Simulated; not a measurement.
Crystals of one structure type (zinc blende), relaxed and computed with LDA (plane waves, PAW).

```tsv
crystal	a (Å)	gap (eV)	highest Γ mode, no LO–TO term (cm⁻¹)	Θ_D (K)	K_Hill (GPa)	electron conductivity mass (mₑ)
AlN	4.342	3.25	665	931	210	0.37
BP	4.491	1.14	821	1080	176	0.31
AlP	5.434	1.42	440	541	90.0	0.31
AlAs	5.629	1.32	358	388	75.5	0.31
InP	5.826	0.58	304	301	71.3	0.046
```

All cells were relaxed under the symmetry of their starts (and spin orders); stability against distortions was not tested throughout. Scalar-relativistic: spin–orbit coupling is off unless named, which matters more the heavier the elements.

Potentials: the earlier of the program's two PAW sets. The files were generated under PBE; for other functionals the program regenerates the frozen cores, and for LDA and PBEsol the local potential too.
